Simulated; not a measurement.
A trial cell of TiOs was relaxed with PBE (plane waves to 420 eV, PAW, scalar-relativistic).

Before: I4/mcm (No. 140), tI16; a = 6.4550 Å, b = 6.4550 Å, c = 5.6351 Å, α = 90.00°, β = 90.00°, γ = 90.00°.

After relaxation:

Simulated powder pattern, Cu Kα, λ = 1.54184 Å (kinematic, ideal powder, no thermal factors, no anomalous dispersion; the 24 strongest lines at most, above 1 %, up to 2θ = 90°):

| 2θ (°) | I/Imax (%) |
|---|---|
| 28.85 | 46 |
| 41.26 | 100 |
| 51.13 | 14 |
| 59.77 | 17 |
| 67.71 | 19 |
| 75.22 | 34 |
| 89.61 | 12 |

Identify the relaxed structure from its pattern: crystal system, space group and cell.

Cubic, Pm-3m (No. 221), cP2, CsCl type; a = b = c = 3.0942 Å, α = β = γ = 90.00°. Sites: Os 1b (0.500, 0.500, 0.500); Ti 1a (0.000, 0.000, 0.000).

Index the strongest lines.

28.85° (100), 41.26° (110), 59.77° (200), 67.71° (210), 75.22° (211).

No spin polarisation in the result.

The run could not lose the symmetry of its start.
